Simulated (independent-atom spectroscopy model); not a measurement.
## Ti: photoelectron survey

Material: Ti, density 4.54 g/cm³ (nominal value). Simulated without chemical shifts from Dirac-Slater cross sections, dipole angular factors and TPP-2M paths; analyser transmission is flat. The TPP-2M gap parameter is set to 0, which shortens the paths if the solid is an insulator. Listed are full shells bound by more than 14 eV, with kinetic energy above 150 eV and area above 1 % of the strongest (a doublet is listed only if both partners pass the cuts on binding and kinetic energy, and then whole if its stronger partner passes 1 %); Auger lines and the 2s levels of N, O and F are left out, and shallow levels are bands in real solids.

Conditions: photon energy 1486.7 eV, 54.7° between source and analyser.

```
binding energy (eV)  assignment  relative intensity
               32.6       Ti 3p                20.6
               58.7       Ti 3s                11.9
              453.8    Ti 2p3/2               100.0
              460.2    Ti 2p1/2                51.4
              560.9       Ti 2s                59.2
```
